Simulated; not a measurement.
Ni3Sn4:
Space group C2/m (No. 12); a = 12.1786 Å, b = 4.0587 Å, c = 5.2027 Å, α = γ = 90.00°, β = 105.12°

```json
[
 {"atom": "Ni", "site": "2a", "symmetry": "2/m", "x": "0.0000", "y": "0.0000", "z": "0.0000"},
 {"atom": "Ni", "site": "4i", "symmetry": "m", "x": "0.2155", "y": "0.0000", "z": "0.3361"},
 {"atom": "Sn", "site": "4i", "symmetry": "m", "x": "0.0726", "y": "0.5000", "z": "0.3140"},
 {"atom": "Sn", "site": "4i", "symmetry": "m", "x": "0.1722", "y": "0.0000", "z": "0.8125"}
]
```
(The calculation used a cell of 7 atoms; values per cell refer to that cell.)

Relaxed with plane-wave PAW r²SCAN. Indices refer to the conventional cell of C2/m, a = 12.1786 Å, b = 4.0587 Å, c = 5.2027 Å, α = 90.00°, β = 105.12°, γ = 90.00°.

**Question.** Simulate the powder diffraction pattern (Cu Kα, λ = 1.54184 Å; lines above 1 %) up to 2θ = 90°.

**Answer.** Simulated powder pattern, Cu Kα, λ = 1.54184 Å (kinematic, ideal powder, no thermal factors, no anomalous dispersion; the 30 strongest lines at most, above 1 %, up to 2θ = 90°):

| 2θ (°) | d (Å) | I/Imax (%) | hkl |
|---|---|---|---|
| 30.50 | 2.931 | 100 | (111) |
| 30.99 | 2.886 | 43 | (-4 0 1) |
| 31.74 | 2.819 | 62 | (310) |
| 33.40 | 2.683 | 37 | (-3 1 1) |
| 35.00 | 2.564 | 12 | (-2 0 2) |
| 35.75 | 2.511 | 28 | (002) |
| 39.35 | 2.290 | 20 | (401) |
| 39.48 | 2.282 | 38 | (311) |
| 40.72 | 2.216 | 7.6 | (-4 0 2) |
| 42.68 | 2.118 | 29 | (202) |
| 43.53 | 2.079 | 98 | (-3 1 2) |
| 44.53 | 2.035 | 65 | (510) |
| 44.65 | 2.029 | 61 | (020) |
| 44.78 | 2.024 | 25 | (112) |
| 45.06 | 2.012 | 22 | (-6 0 1) |
| 55.34 | 1.660 | 17 | (-4 2 1) |
| 58.47 | 1.578 | 13 | (022) |
| 61.01 | 1.519 | 11 | (421) |
| 62.38 | 1.489 | 11 | (113) |
| 62.91 | 1.477 | 7.5 | (-6 0 3) |
| 63.48 | 1.465 | 17 | (222) |
| 64.58 | 1.443 | 7.5 | (-8 0 2) |
| 65.21 | 1.431 | 14 | (512) |
| 65.31 | 1.429 | 13 | (-6 2 1) |
| 72.80 | 1.299 | 9.2 | (-2 0 4) |
| 73.48 | 1.289 | 7.8 | (131) |
| 81.50 | 1.181 | 15 | (-3 3 2) |
| 82.21 | 1.173 | 10 | (530) |
| 88.29 | 1.107 | 7.6 | (821) |
| 89.59 | 1.094 | 11 | (-2 2 4) |

The first step of the workflow began from a Materials Project structure, measured or hypothetical; the Crystallography Open Database files this formula in space group No. 12, but the cells were not matched. Its standing as an ambient phase is unchecked. The cell was relaxed with r²SCAN under the symmetry of its start; its stability against distortions is not shown here. No spin polarisation was allowed. Axis ratios of metals converge slowly with the k-mesh, so a and c are less sure than the volume. Spin–orbit coupling is left out wherever it is not named.

Potentials: the later of the program's two PAW sets.
